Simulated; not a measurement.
SiGe3:
```
CELL_PARAMETERS angstrom
      3.96655     0.00000     0.00000
      0.00000     3.96655     0.00000
      0.00000     0.00000     5.59420
ATOMIC_POSITIONS crystal
  Si 0.00000 0.00000 0.00000
  Ge 0.50000 0.00000 0.24409
  Ge 0.50000 0.50000 0.50000
  Ge 0.00000 0.50000 0.75591
```

Relaxed with PBEsol. 

Question: HSE06 on this cell (PAW) gives a gap of 0.94 eV. What does PBEsol give?

Answer: 0.22 eV.

Cost on shared cores: the PBEsol run (SCF on a 7×7×5 mesh, then bands and DOS) around 70 core-seconds (rough), the HSE06 run (SCF on 5×5×4, then a few points) very roughly 2.8 core-minutes; the tasks are unlike.

Space group P-4m2. The start of the workflow was typed in or built on a structure type; neither database checked (COD, Materials Project) lists it. Whether it is the stable phase at ambient conditions was not checked. Symmetry was held in the PBEsol relaxation; of distortions, only those at the zone centre were tested. Spin–orbit coupling is left out wherever it is not named.

Potentials: the earlier of the program's two PAW sets. The files were generated under PBE; for other functionals the program regenerates the frozen cores, and for LDA and PBEsol the local potential too.

The program is a plane-wave DFT code.
